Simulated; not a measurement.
Data:

As (A7 type, space group R-3m)

```
CELL_PARAMETERS angstrom
      1.89202     1.09236     3.36884
     -1.89202     1.09236     3.36884
      0.00000    -2.18472     3.36884
ATOMIC_POSITIONS crystal
  As 0.23031 0.23031 0.23031
  As 0.76969 0.76969 0.76969
```

Scan: atom 2 (As, nearest neighbour As at 2.535 Å; its periodic images, 3.78 Å or more away, move with it) is displaced along Cartesian [110], direction (0.707, 0.707, 0.000) in Cartesian axes, by s. The other atoms stay.

Method: PBE-D3(BJ) (plane waves to 420 eV, PAW, scalar-relativistic). k mesh 9×9×9 (Γ-centred), Fermi-Dirac smearing 0.05 eV. Energies are smeared free energies. With partly filled bands, energies and forces of such displacements shift with the k mesh and the smearing. As was relaxed with its symmetry unable to fall. The PAW data are the program's earlier set. The zero of ΔE is the undisplaced structure.

The scan covers s from -0.250 to 0.250 Å in 11 points.

Question: Is this a single well or a double well?

Answer: A single well with its minimum at or next to zero displacement.

Question: Is the energy the same for displacements of ±0.250 Å, and if not, which side lies higher?

Answer: Not even: the negative side lies higher at ±0.250 Å. With its periodic images moving along, the atom's site symmetry in this cell is 3m.

Question: What force acts on the atom along the line at s = -0.250 Å?

Answer: 1.21 eV/Å.

Question: What is the force constant k = d²E/ds² of this move at s = 0?

Answer: 3.79 eV/Å².

(For displaced atoms, the force is minus the slope of the energy, and its curvature is a force constant, which sets phonon frequencies.)
